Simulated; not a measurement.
Is this Sc3Ge stable against decomposition?

All numbers below come from an electronic-structure code, DFT PBE, scalar-relativistic, plane waves, PAW. All cells share a 420 eV cutoff and Γ-centred k meshes spaced at most about 0.3 Å⁻¹ (about 0.25 or finer for metals, 2π included). Spin is collinear in cells that carry moments; the others ran without spin or lost their moments.

Formation energies are uncorrected and refer to the elements' standard structures at the same level.

These are static total energies at zero pressure. The magnetic state reached may not be the lowest.

The competitors are the elements and 4 reference phases of this chemical system (from databases or known types: Sc5Ge3, Sc5Ge4, ScGe, ScGe2), relaxed at the same level; other known phases may be missing.

The candidate was reached from: Sn3Bi type (Fm-3m).

Space group Fm-3m (No. 225). a = 6.904 Å, b = 6.904 Å, c = 6.904 Å, α = 90.00°, β = 90.00°, γ = 90.00°
```csv
atom,site,symmetry,x,y,z
Sc,4a,m-3m,0.0000,0.0000,0.0000
Sc,8c,-43m,0.2500,0.7500,0.7500
Ge,4b,m-3m,0.5000,0.0000,0.0000
```

Problem. Into what would it decompose?

Solution. Its formation energy is -0.213 eV/atom. The lowest competing mixture at this composition is this:

```csv
phase,space group,source,share of atoms,ΔE_f (eV/atom)
Sc,-,element,0.3333,0.000
Sc5Ge3,P6_3/mcm (No. 193),Materials Project,0.6667,-0.846
```

The mixture lies at -0.564 eV/atom, and the candidate lies 0.35 eV/atom above it. The candidate matches no cell in the subsets of the Crystallography Open Database and the Materials Project at hand. The margin is far too high for a likely synthesis. It has the BiF3 (D0_3) type. It carries parallel moments up to 0.4 μB.
